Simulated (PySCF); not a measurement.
**CH2NO+ (SMILES N=C=[OH+]): properties at several levels of theory**

```json
[
 {"quantity": "highest occupied level", "value": "-18.71 eV", "level": "M06-2X/def2-TZVPD, PySCF", "conditions": "[1]"},
 {"quantity": "highest occupied level", "value": "-15.63 eV", "level": "PBE/def2-TZVPD, PySCF", "conditions": "[2]"},
 {"quantity": "highest occupied level", "value": "-17.19 eV", "level": "PBE0/def2-TZVPD, PySCF", "conditions": "[2]"},
 {"quantity": "mean static polarisability", "value": "18.6 bohr³", "level": "M06-2X/def2-TZVPD, PySCF", "conditions": "[1]"},
 {"quantity": "mean static polarisability", "value": "19.3 bohr³", "level": "PBE/def2-TZVPD, PySCF", "conditions": "[2]"},
 {"quantity": "mean static polarisability", "value": "18.7 bohr³", "level": "PBE0/def2-TZVPD, PySCF", "conditions": "[2]"},
 {"quantity": "orbital gap", "value": "12.96 eV", "level": "M06-2X/def2-TZVPD, PySCF", "conditions": "[1]"},
 {"quantity": "orbital gap", "value": "7.53 eV", "level": "PBE/def2-TZVPD, PySCF", "conditions": "[2]"},
 {"quantity": "orbital gap", "value": "10.30 eV", "level": "PBE0/def2-TZVPD, PySCF", "conditions": "[2]"}
]
```

[1] gas phase, geometry PBE0-D3(BJ)/def2-TZVP. [2] gas phase, geometry B3LYP-D3(BJ)/def2-TZVP.

Each value carries the errors of the level beside it; levels differ from row to row.
